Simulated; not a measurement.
Input:

Input:
```yaml
crystal:
  lattice:
    - [3.4289995195, 0.0, 0.0]
    - [-1.7144997598, 2.9696006935, 0.0]
    - [0.0, 0.0, 5.5752]
  atoms:
    - { symbol: In, position: [0.3333333333, 0.6666666667, 0.50716] }
    - { symbol: Zn, position: [0.6666666667, 0.3333333333, 0.99731] }
    - { symbol: O, position: [0.3333333333, 0.6666666667, 0.1086] }
    - { symbol: N, position: [0.6666666667, 0.3333333333, 0.63692] }
kpoints:
  mp_grid: { grid: [8, 8, 5] }
basis: { xc_grid: 2 }
hamiltonian:
  xc: pbesol
  pseudopotentials: { paw: { folder: ./paw }, kind: paw }
scf:
  occupations: { method: gaussian, width: 0.05 }
relax:
  f_tol: 0.02
  max_steps: 150
  cell: {}
output: { eigenvalues: true }
```

Output (shortened):

```
Pseudopotential: In, paw, valence charge 13
Pseudopotential: Zn, paw, valence charge 12
Pseudopotential: O, paw, valence charge 6
Pseudopotential: N, paw, valence charge 5
Functional definition: PBEsol
Crystal: 4 atoms, lattice volume = 56.771 Å³
Basis set: ecut = 420 eV, 1099 PW (Γ), exchange–correlation on 48×48×80 points (8 copies of the dense FFT grid, shifted against one another)
Bands: 22, of which v1, the nominal top of the filled ones, is band 18 counted from 1 (17 counted from 0)
Symmetry: 6 space group operations
Space group: P3m1 (ITA 156), of the structure as read, at distance tolerance 3.8e-5 Å
k-points: 40 of 320 (time reversal used)
SCF 1 converged in 10 iterations: F = -9745.809756 eV  dr2 = 2.97e-8
relax step   1: F+E_penalty+E_count = -9745.80975606 eV  Δ(F+E_penalty+E_count) = +0.000e0 eV  max|allowed force component| = 4.191e-1 eV/Å  Δτ_max = 0.0000 Å  P = -3.504 GPa  Ω = 56.771 Å³  (10 SCF iters, dr2 threshold 1.00e-7 eV, accepted)
Crystal: 4 atoms, lattice volume = 55.397 Å³
Basis set: ecut = 420 eV, 1087 PW (Γ), exchange–correlation on 48×48×80 points (8 copies of the dense FFT grid, shifted against one another)
SCF 2 converged in 8 iterations: F = -9745.853003 eV  dr2 = 7.16e-8
relax step   2: F+E_penalty+E_count = -9745.85300322 eV  Δ(F+E_penalty+E_count) = -4.325e-2 eV  max|allowed force component| = 2.040e-1 eV/Å  Δτ_max = 0.0289 Å  P = -0.250 GPa  Ω = 55.397 Å³  energy of the carried Pulay correction = +2.549e-3 eV  (8 SCF …
Crystal: 4 atoms, lattice volume = 55.247 Å³
SCF 3 converged in 6 iterations: F = -9745.855466 eV  dr2 = 9.03e-8
relax step   3: F+E_penalty+E_count = -9745.85546604 eV  Δ(F+E_penalty+E_count) = -2.463e-3 eV  max|allowed force component| = 5.544e-2 eV/Å  Δτ_max = 0.0073 Å  P = +0.148 GPa  Ω = 55.247 Å³  energy of the carried Pulay correction = +2.831e-3 eV  (6 SCF …
Crystal: 4 atoms, lattice volume = 55.294 Å³
SCF 4 converged in 5 iterations: F = -9745.855586 eV  dr2 = 7.44e-8
relax step   4: F+E_penalty+E_count = -9745.85558617 eV  Δ(F+E_penalty+E_count) = -1.201e-4 eV  max|allowed force component| = 2.110e-2 eV/Å  Δτ_max = 0.0026 Å  P = +0.050 GPa  Ω = 55.294 Å³  energy of the carried Pulay correction = +2.742e-3 eV  (5 SCF …
Crystal: 4 atoms, lattice volume = 55.317 Å³
SCF 5 converged in 6 iterations: F = -9745.855618 eV  dr2 = 5.76e-9
relax step   5: F+E_penalty+E_count = -9745.85561815 eV  Δ(F+E_penalty+E_count) = -3.198e-5 eV  max|allowed force component| = 6.904e-3 eV/Å  Δτ_max = 0.0026 Å  P = +0.017 GPa  Ω = 55.317 Å³  energy of the carried Pulay correction = +2.699e-3 eV  (6 SCF …
Crystal: 4 atoms, lattice volume = 55.325 Å³
SCF 6 converged in 5 iterations: F = -9745.855605 eV  dr2 = 1.45e-9
relax step   6: F+E_penalty+E_count = -9745.85560532 eV  Δ(F+E_penalty+E_count) = +1.283e-5 eV  max|allowed force component| = 1.635e-3 eV/Å  Δτ_max = 0.0004 Å  P = +0.002 GPa  Ω = 55.325 Å³  energy of the carried Pulay correction = +2.683e-3 eV  (5 SCF …
Crystal: 4 atoms, lattice volume = 55.325 Å³
SCF 7 converged in 8 iterations: F = -9745.853570 eV  dr2 = 2.75e-12
relax step   7: F+E_penalty+E_count = -9745.85356952 eV  Δ(F+E_penalty+E_count) = +2.036e-3 eV  max|allowed force component| = 2.422e-3 eV/Å  Δτ_max = 0.0000 Å  P = -0.056 GPa  Ω = 55.325 Å³  stress off target by 1.22e-1 GPa  SCF on the basis re-selected at …
Crystal: 4 atoms, lattice volume = 55.299 Å³
SCF 8 converged in 5 iterations: F = -9745.853631 eV  dr2 = 9.23e-9
relax step   8: F+E_penalty+E_count = -9745.85363140 eV  Δ(F+E_penalty+E_count) = -6.189e-5 eV  max|allowed force component| = 4.145e-4 eV/Å  Δτ_max = 0.0006 Å  P = +0.003 GPa  Ω = 55.299 Å³  energy of the carried Pulay correction = +4.895e-5 eV  (5 SCF …
Crystal: 4 atoms, lattice volume = 55.299 Å³
SCF 9 converged in 6 iterations: F = -9745.853595 eV  dr2 = 1.70e-11
relax step   9: F+E_penalty+E_count = -9745.85359530 eV  Δ(F+E_penalty+E_count) = +3.610e-5 eV  max|allowed force component| = 4.176e-4 eV/Å  Δτ_max = 0.0000 Å  P = +0.002 GPa  Ω = 55.299 Å³  stress off target by 3.43e-3 GPa  SCF on the basis re-selected at …
SCF converged after 6 iterations
Free energy (F): -9745.853595 eV
Harris-Foulkes:  -9745.853595 eV  (|F-HF|=9.09e-12)
Internal energy: -9745.853314 eV  (E = F + TS)
E sigma→0 (E₀):  -9745.853455 eV
Entropy (-TS):   -0.000281 eV (-0.070 meV/atom)
Fermi energy:    8.448999 eV
--- Per-component energies (eV) ---
  E_band       = 25.010681
  E_kinetic    = 661.379479
  E_local      = -3444.098852  (includes V_loc(G=0)·N_el)
  E_nonlocal   = 1242.845119
  E_hartree    = 1317.437766
  E_xc         = -346.909929
  E_vxc        = -304.106418  (∫ρ·V_xc dr)
  E_paw        = -6281.927538  (= ΣΔE_a)
  E_vpaw       = -765.885577  (= ΣTr[D̂ρ^β])
  E_aug_tail   = 0.001475  (compensation charges beyond the density's cutoff)
  E_ewald      = -2895.677481
  E_core_change = 1.096646  (= ΣΔE_core)
  E_smearing   = -0.000281  (= −TS)
  E_closure    =  0.000000  (closes the sum)
  Σ components = -9745.853595   (vs F -9745.853595, Δ=0.00e0)
--- Forces (eV/Å), atoms counted from 1 ---
  atom   1  In     0.00000000     0.00000000     0.00040441
  atom   2  Zn     0.00000000     0.00000000     0.00018202
  atom   3  O      0.00000000     0.00000000    -0.00016838
  atom   4  N      0.00000000     0.00000000    -0.00041743
  max |Σ_I F_I| component: 6.20e-7 eV/Å
--- Stress (GPa, compression-positive) ---
        0.003427       0.000000       0.000000
        0.000000       0.003427       0.000000
        0.000000       0.000000      -0.001641
  P = ⅓ Tr σ = 0.0017 GPa (0.017 kbar)
--- Band table (eV; the first three rows and the last of 40) ---
  k-point 0: bands = ["-9.4448", "-6.3336", "-4.8030", "-4.8030", "-4.3958", "-4.3958", "-3.8004", "2.5013", "2.5013", "2.5406", "3.1070", "3.2595", "3.2595", "6.9369", "6.9369", "7.9816", "8.3447", "8.4370", "8.4370", "11.9176", "15.7714", "18.5946"]
  k-point 1: bands = ["-9.4267", "-6.3195", "-4.8032", "-4.8032", "-4.3965", "-4.3965", "-3.9080", "2.2983", "2.5029", "2.5029", "3.2577", "3.2577", "3.6834", "6.9795", "6.9795", "6.9990", "8.3956", "8.3956", "9.3768", "11.8316", "15.7407", "18.5835"]
  k-point 2: bands = ["-9.3969", "-6.2947", "-4.8034", "-4.8034", "-4.3978", "-4.3978", "-4.0784", "2.1236", "2.5057", "2.5057", "3.2550", "3.2550", "4.7028", "5.8912", "7.0547", "7.0547", "8.3225", "8.3225", "10.5017", "11.4558", "15.8276", "17.6906"]
  k-point 39: bands = ["-9.0444", "-6.3553", "-4.6294", "-4.5341", "-4.4070", "-4.3653", "-2.3600", "2.2263", "2.6573", "2.9683", "3.1760", "3.4259", "3.6173", "3.9804", "4.9073", "5.6490", "6.3855", "7.3813", "13.3156", "14.4463", "15.1130", "15.4599"]
--- Relaxed structure (7 steps of the walk, 7 accepted, 2 SCFs on fresh bases) ---
  F+E_penalty+E_count = -9745.85359530 eV   max|allowed force component| = 4.176e-4 eV/Å   (the final SCF, on the basis selected at the relaxed cell)
  cell:  # Å, volume = 55.2988 Å³
    - [3.438872666371121, 2.8950555555923786e-11, 0.0]
    - [-1.7194363332106324, 2.978151089442844, 3.1471755934754757e-18]
    - [0.0, 5.9085834022663144e-18, 5.39948791620625]
  atoms:
    - { symbol: In, position: [0.33333333333333337, 0.6666666666666666, 0.5100927844823988] }
    - { symbol: Zn, position: [0.6666666666666665, 0.33333333333333326, 0.9967474141267371] }
    - { symbol: O, position: [0.33333333333333337, 0.6666666666666666, 0.11102584748278796] }
    - { symbol: N, position: [0.6666666666666665, 0.33333333333333326, 0.6321239539080767] }
```

Cost: very roughly 40 core-seconds on shared cores.

The start of the workflow was typed in or built on a structure type; neither database checked (COD, Materials Project) lists it. Whether it is the stable phase at ambient conditions was not checked. The cell was relaxed with PBEsol under the symmetry of its start; whether a distortion lowers the energy is not shown. Scalar-relativistic: spin–orbit coupling is off unless named, which matters more the heavier the elements.

Potentials: the earlier of the program's two PAW sets. The files were generated under PBE; for other functionals the program regenerates the frozen cores, and for LDA and PBEsol the local potential too.

The program is a plane-wave DFT code.
